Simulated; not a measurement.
AgAu:
```xyz
2
Lattice="1.4186 0.8191 4.6648 -1.4186 0.8191 4.6648 0.0000 -1.6381 4.6648" Properties=species:S:1:pos:R:3 pbc="T T T"
Ag     0.0000     0.0000     0.0000
Au     0.0000     0.0000     6.9972
```

Relaxed with LDA. Special points in fractions of this cell's reciprocal vectors: Γ (0.000, 0.000, 0.000); T (0.500, 0.500, 0.500); H2 (0.813, 0.187, 0.500); H0 (0.500, -0.187, 0.187); L (0.500, 0.000, 0.000); S0 (0.344, -0.344, 0.000); S2 (0.656, 0.000, 0.344); F (0.500, 0.000, 0.500).

Problem. List the band energies nearest the Fermi level at these points for plane-wave PAW LDA.

Solution. In eV from the Fermi level; about four levels below and three above (degenerate sets whole), none deeper than 8.9 eV; … stands for higher levels left out; points with the same levels are listed once.

| k | below | above |
|---|---|---|
| Γ | -3.66 -3.66 -2.45 -2.45 -1.03 | 3.44 14.40 … |
| T | -3.77 -3.77 -3.08 -3.08 | 10.88 11.59 … |
| H2 | -3.87 -3.79 -2.87 -2.52 | 2.92 3.67 4.12 |
| L | -4.14 -3.63 -2.95 -1.87 | 0.71 1.24 5.76 |
| S0 | -3.94 -3.65 -2.95 -2.56 | 2.76 3.55 4.39 |
| F | -2.44 -2.14 -1.84 -0.97 | 1.08 3.31 6.83 |

Space group R-3m. The first step of the workflow began from a Materials Project structure, measured or hypothetical; the Crystallography Open Database copy checked does not list it. With Ag and Au taken as one species the cell has the higher symmetry Fm-3m, so it may be an ordered model of a mixed-site phase. Whether it is the stable phase at ambient conditions was not checked. Symmetry was held in the LDA relaxation; its stability against distortions is not shown here. The run is not spin-polarised. Scalar-relativistic: spin–orbit coupling is off unless named, which matters more the heavier the elements.

Potentials: the later of the program's two PAW sets.
